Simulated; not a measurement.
CdTe:
```yaml
crystal:
  lattice:
    - [0.00000, 3.24489, 3.24489]
    - [3.24489, 0.00000, 3.24489]
    - [3.24489, 3.24489, 0.00000]
  atoms:
    - { symbol: Cd, position: [0.00000, 0.00000, 0.00000] }
    - { symbol: Te, position: [0.75000, 0.75000, 0.75000] }
```

x, y and z are the axes in which the lattice vectors are written.

**Question.** Give the high-frequency dielectric tensor and the Born effective charge tensors of the independent atoms from DFPT, PBEsol in a plane-wave PAW code.

**Answer.** 
ε∞:
```
9.06  0.00  0.00
0.00  9.06  0.00
0.00  0.00  9.06
```
Z* of atom 1 (Cd), rows: field, columns: displacement, in e:
```
2.19  0.00  0.00
0.00  2.19  0.00
0.00  0.00  2.19
```
Z* of atom 2 (Te), rows: field, columns: displacement, in e:
```
-2.19   0.00   0.00
 0.00  -2.19   0.00
 0.00   0.00  -2.19
```

Space group F-43m (zinc blende). The cell was relaxed with PBEsol under the symmetry of its start. Spin–orbit coupling is left out wherever it is not named.

Potentials: the earlier of the program's two PAW sets. The files were generated under PBE; for other functionals the program regenerates the frozen cores, and for LDA and PBEsol the local potential too.
